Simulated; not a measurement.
Relaxed ZrSi2 (C49 type, space group Cmcm):

```
ZrSi2
1.0
    1.85229    -7.39763     0.00000
    1.85229     7.39763     0.00000
    0.00000     0.00000     3.67900
Si Zr
4 2
Direct
  0.94686   0.05314   0.75000
  0.05314   0.94686   0.25000
  0.24979   0.75021   0.75000
  0.75021   0.24979   0.25000
  0.60539   0.39461   0.75000
  0.39461   0.60539   0.25000
```

Scan: atom 2 (Si, nearest neighbour Si at 2.420 Å; its periodic images, 3.7 Å or more away, move with it) is displaced towards the nearest neighbour, direction (0.000, 0.650, 0.760) in Cartesian axes, by s. The other atoms stay.

Method: PBE (plane waves to 420 eV, PAW, scalar-relativistic). k mesh 10×10×10 (Γ-centred), Fermi-Dirac smearing 0.05 eV. Compression counts positive. With partly filled bands, energies and forces of such displacements shift with the k mesh and the smearing. F⊥ is the part of the force across the line. Relaxed ZrSi2 has the space group of a phase filed in the COD or a table of measured cells, and wasn't matched to it further. The PAW data are the program's earlier set. ZrSi2 is run without spin polarisation. ZrSi2 was relaxed with its symmetry unable to fall.

```json
[
 {"s (Å)": "-0.480", "|F⊥| (eV/Å)": "1.794", "P (GPa)": "3.3"},
 {"s (Å)": "-0.384", "|F⊥| (eV/Å)": "1.380", "P (GPa)": "2.0"},
 {"s (Å)": "-0.288", "|F⊥| (eV/Å)": "0.991", "P (GPa)": "1.0"},
 {"s (Å)": "-0.192", "|F⊥| (eV/Å)": "0.629", "P (GPa)": "0.3"},
 {"s (Å)": "-0.096", "|F⊥| (eV/Å)": "0.295", "P (GPa)": "0.0"},
 {"s (Å)": "0.000", "|F⊥| (eV/Å)": "0.009", "P (GPa)": "0.0"},
 {"s (Å)": "0.096", "|F⊥| (eV/Å)": "0.275", "P (GPa)": "0.4"},
 {"s (Å)": "0.192", "|F⊥| (eV/Å)": "___", "P (GPa)": "___"},
 {"s (Å)": "0.288", "|F⊥| (eV/Å)": "0.692", "P (GPa)": "2.9"},
 {"s (Å)": "0.384", "|F⊥| (eV/Å)": "0.832", "P (GPa)": "___"},
 {"s (Å)": "0.480", "|F⊥| (eV/Å)": "0.916", "P (GPa)": "8.0"}
]
```

What belongs in the gaps?


- 0.192, |F⊥| (eV/Å): 0.504
- 0.192, P (GPa): 1.3
- 0.384, P (GPa): 5.1

(For displaced atoms, the force is minus the slope of the energy, and its curvature is a force constant, which sets phonon frequencies.)
